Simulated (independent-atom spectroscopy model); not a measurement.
Simulated: angle-resolved photoelectron peak ratio of a uniform film on a substrate, with effective attenuation lengths from TPP-2M inelastic mean free paths (nominal band gaps) corrected for elastic scattering by the single-scattering albedo, Dirac-Hartree-Slater cross sections, magic-angle geometry in the dipole approximation. Angles are from the surface normal. Film CuO (5.71 g/cm³) on SrTiO₃ (5.12 g/cm³), photon energy 1253.6 eV, peaks Cu 2p3/2 (film) and Ti 2p3/2 (substrate).

Attenuation lengths: 0.651 nm for the film peak in the film, 1.32 nm for the substrate peak in the film and 1.37 nm in the substrate.

**Question.** The model is R = R∞·[1 − exp(−d/(L_f cos θ))]/exp(−d/(L_s cos θ)), with L_f and L_s the lengths of the film and substrate peaks in the film, and R∞ = 3.830 the ratio of the two bulk signals. How thick is the film?

```
emission angle (°)  film/substrate ratio
                 0                  99.1
                10                   104
                20                   122
                30                   164
                40                   268
```

**Answer.** d = 4.3 nm. At normal emission 1 − exp(−d/L_f) = 0.999 and exp(−d/L_s) = 0.0386, which gives R ≈ 99.1.
